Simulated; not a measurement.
ZrS₂:
```
CELL_PARAMETERS angstrom
      3.63504     0.00000     0.00000
     -1.81752     3.14804     0.00000
      0.00000     0.00000     5.71961
ATOMIC_POSITIONS crystal
  Zr 0.00000 0.00000 0.00000
  S  0.66667 0.33333 0.74470
  S  0.33333 0.66667 0.25530
```

Tensor components refer to the Cartesian frame of this cell.

Q: Give the high-frequency dielectric tensor and the Born effective charge tensors of the independent atoms from DFPT, PBE+D3(BJ) in a plane-wave PAW code.

A: 
ε∞:
```
11.9  0.00  0.00
0.00  11.9  0.00
0.00  0.00  6.52
```
Z* of atom 1 (Zr), rows: field, columns: displacement, in e:
```
6.95  0.00  0.00
0.00  6.95  0.00
0.00  0.00  2.10
```
Z* of atom 2 (S), rows: field, columns: displacement, in e:
```
-3.47   0.00   0.00
 0.00  -3.47   0.00
 0.00   0.00  -1.05
```

Static charges for comparison (Bader): Zr1 +2.06, S2 -1.03 e. Born charges measure polarisation by displacement and can exceed these by far.

Space group P-3m1 (CdI2 type). The cell was relaxed with PBE+D3(BJ) under the symmetry of its start; phonons on a q-mesh show no instability. No spin polarisation was allowed. Scalar-relativistic: spin–orbit coupling is off unless named, which matters more the heavier the elements.

Potentials: the later of the program's two PAW sets.
